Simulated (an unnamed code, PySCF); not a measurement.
ClMg (SMILES [Mg][Cl], multiplicity 2): values from several kinds of calculation

| quantity | value | level | conditions |
|---|---|---|---|
| dipole moment | 3.58 D | B3LYP/def2-TZVPD, PySCF | [1] |
| dipole moment | 3.63 D | CAM-B3LYP/def2-TZVPD, PySCF | [1] |
| dipole moment | 3.37 D | PBE/def2-TZVPD, PySCF | [1] |
| mean static polarisability | 63.6 bohr³ | B3LYP/def2-TZVPD, PySCF | [1] |
| mean static polarisability | 62.4 bohr³ | CAM-B3LYP/def2-TZVPD, PySCF | [1] |
| mean static polarisability | 66.5 bohr³ | PBE/def2-TZVPD, PySCF | [1] |
| atomisation energy De | 329.0 kJ/mol | CCSD(T)/CBS(def2-TZVPPD,def2-QZVPPD), the unnamed code | [2] |

[1] gas phase, geometry B3LYP-D3(BJ)/def2-TZVPD. [2] geometry B3LYP-D3(BJ)/def2-TZVP (unnamed code). Frozen core, no spin-orbit coupling.

Read each number with its level of theory.
